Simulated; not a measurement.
GeTe (alpha-GeTe type, space group R3m)

```xyz
4
Lattice="4.2266 2.4402 7.2798 -2.1133 1.2201 3.6399 0.0000 -2.4402 3.6399" Properties=species:S:1:pos:R:3 pbc="T T T"
Ge     0.0000     0.0000     2.5578
Ge     2.1133     1.2201     6.1977
Te     0.0000     0.0000     8.3620
Te     2.1133     1.2201    12.0019
```

In each cell atom 3 (Te, nearest neighbour Ge at 2.852 Å; its periodic images, 4.2 Å or more away, move with it) moves by s·(0.741, -0.428, 0.517) (towards the nearest neighbour), the rest being held.

Level of theory: PBE (plane waves to 420 eV, PAW, scalar-relativistic). k mesh 4×8×8 (Γ-centred), Fermi-Dirac smearing 0.05 eV. Energies are smeared free energies. GeTe was relaxed with its symmetry unable to fall, on a denser k mesh (10×10×10 for the two-atom cell); the coarser mesh here leaves spurious forces of 0.015 eV/Å along z at s = 0, which also affect the small z forces in the other frames. Spin-orbit coupling is left out, though Te is heavy. ΔE is measured from the undisplaced structure.

Successive frames, forces in eV/Å:

| frame | ΔE (eV/cell) | F on Ge1 | F on Ge2 | F on Te3 | F on Te4 |
|---|---|---|---|---|---|
| s = 0.116 Å | 0.0267 | (-0.046, 0.011, 0.010) | (0.233, -0.116, 0.214) | (-0.373, 0.169, -0.285) | (0.186, -0.063, 0.061) |
| s = 0.058 Å | 0.0060 | (-0.023, 0.006, -0.003) | (0.098, -0.049, 0.086) | (-0.170, 0.076, -0.123) | (0.095, -0.033, 0.040) |
| s = 0.000 Å | 0.0000 | (0.000, 0.000, -0.015) | (0.000, 0.000, -0.015) | (0.000, 0.000, 0.015) | (0.000, 0.000, 0.015) |

Q: What are the energy and the forces in the next frame, s = -0.058 Å?

A: ΔE (eV/cell) = 0.0062.

```
atom      Fx      Fy      Fz
----  ------  ------  ------
Ge1    0.022  -0.007  -0.024
Ge2   -0.067   0.033  -0.091
Te3    0.144  -0.062   0.132
Te4   -0.100   0.036  -0.018
```

(For displaced atoms, the force is minus the slope of the energy, and its curvature is a force constant, which sets phonon frequencies.)
